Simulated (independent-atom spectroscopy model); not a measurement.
# Ion backscattering of Mg₂CoIrO₆

Material: Mg₂CoIrO₆, density 6.733 g/cm³ (from a DFT-relaxed cell). Simulated ion backscattering from a thin film (Rutherford cross sections with L'Ecuyer screening, mean atomic weights, no energy loss or resonances); ideal resolution, and atoms about as light as the ion give no peak.

Conditions: 2 MeV ⁴He ions, scattering angle 170°.

```tsv
energy (keV)	assignment	relative intensity	kinematic factor	cross section (b/sr)
725	O	5.8	0.3625	0.0741
1034	Mg	4.7	0.5170	0.179
1527	Co	12.3	0.7634	0.947
1841	Ir	100.0	0.9207	7.67
```

Question: How do the shares of the listed intensity compare with the atomic fractions?

Answer: Ir: 81.4 % of the intensity, 10.0 % of the atoms; Co: 10.1 % of the intensity, 10.0 % of the atoms; O: 4.7 % of the intensity, 60.0 % of the atoms; Mg: 3.8 % of the intensity, 20.0 % of the atoms. The Rutherford cross section grows roughly as Z².
